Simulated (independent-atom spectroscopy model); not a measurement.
Simulated ion backscattering from a thin film (Rutherford cross sections with L'Ecuyer screening, mean atomic weights, no energy loss or resonances); ideal resolution, and atoms about as light as the ion give no peak. Conditions: 2 MeV ⁴He ions, scattering angle 160°.

Q: Which composition gives this spectrum?

| energy (keV) | relative intensity |
| --- | --- |
| 742 | 6.1 |
| 1343 | 3.2 |
| 1770 | 100.0 |
| 1848 | 55.2 |

In this model the signal per atom, relative to the largest, is 0.00923 for the peak at 742, 0.0576 for the peak at 1343, 0.453 for the peak at 1770, 1.00 for the peak at 1848.

A. K₂Au₃I₃O₁₃
B. KAuI₄O₁₂
C. K₂Au₃I₃O₁₂
D. K₅AuI₂O₂

A: B. Assignments: 742 O, 1343 K, 1770 I, 1848 Au. Intensity over signal per atom gives O 6.1/0.00923 ≈ 660, K 3.2/0.0576 ≈ 55, I 100.0/0.453 ≈ 220, Au 55.2/1.00 ≈ 55, in the ratio 12 : 1 : 4 : 1.
